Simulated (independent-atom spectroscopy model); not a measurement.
Simulated ion backscattering from a thin film (Rutherford cross sections with L'Ecuyer screening, mean atomic weights, no energy loss or resonances); ideal resolution, and atoms about as light as the ion give no peak. Conditions: 2 MeV ⁴He ions, scattering angle 150°.

Question: Which composition gives this spectrum?

```
energy (keV)  relative intensity
        1698                 8.4
        1856               100.0
```

In this model the signal per atom, relative to the largest, is 0.252 for the peak at 1698, 1.00 for the peak at 1856.

A. ZrHg
B. Zr₃Hg
C. ZrHg₃
D. Zr₂Hg₃

Answer: C. Assignments: 1698 Zr, 1856 Hg. Intensity over signal per atom gives Zr 8.4/0.252 ≈ 33, Hg 100.0/1.00 ≈ 100, in the ratio 1 : 3.
